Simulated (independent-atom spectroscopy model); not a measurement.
Simulated for a thin foil from relativistic binary-encounter-Bethe cross sections with tabulated yields, Coster-Kronig feeding and branching; no absorption or detector response. Only a fixed set of main lines is modelled (Kα, Kβ; from Sc Lℓ, Lη, Lα, Lβ1-4,6,15, Lγ1-3; from Gd Mα and Mβ, which are rough), and Siegbahn partners within 80 eV are merged at their weighted mean. Lines under 0.5 % are left out. Conditions: 100 keV beam, spectrum up to 20 keV.

Question: Which composition gives this spectrum?

| energy (keV) | relative intensity |
| --- | --- |
| 0.183 | 36.7 |
| 0.277 | 23.7 |
| 1.582 | 100.0 |
| 1.633 | 27.8 |
| 6.753 | 2.2 |
| 7.650 | 49.0 |
| 7.857 | 0.56 |
| 8.607 | 4.0 |
| 8.709 | 20.8 |
| 8.738 | 0.52 |
| 8.847 | 5.2 |
| 9.048 | 8.4 |
| 10.144 | 3.7 |
| 10.490 | 2.3 |

In this model the signal per atom, relative to the largest, is 0.183 for the peak at 0.183, 0.237 for the peak at 0.277, 1.00 for the peak at 1.582.

A. LuB₂C
B. Lu₄B₃C₄
C. Lu₃BC₃
D. LuB₂C₂

Answer: A. Assignments: 0.183 B Kα1,2, 0.277 C Kα1,2, 1.582 Lu Mα1,2, 1.633 Lu Mβ, 6.753 Lu Lℓ, 7.650 Lu Lα1,2, 7.857 Lu Lη, 8.607 Lu Lβ4, 8.709 Lu Lβ1, 8.738 Lu Lβ6, 8.847 Lu Lβ3, 9.048 Lu Lβ2,15, 10.144 Lu Lγ1, 10.490 Lu Lγ2,3. Intensity over signal per atom gives B 36.7/0.183 ≈ 200, C 23.7/0.237 ≈ 100, Lu 100.0/1.00 ≈ 100, in the ratio 2 : 1 : 1.
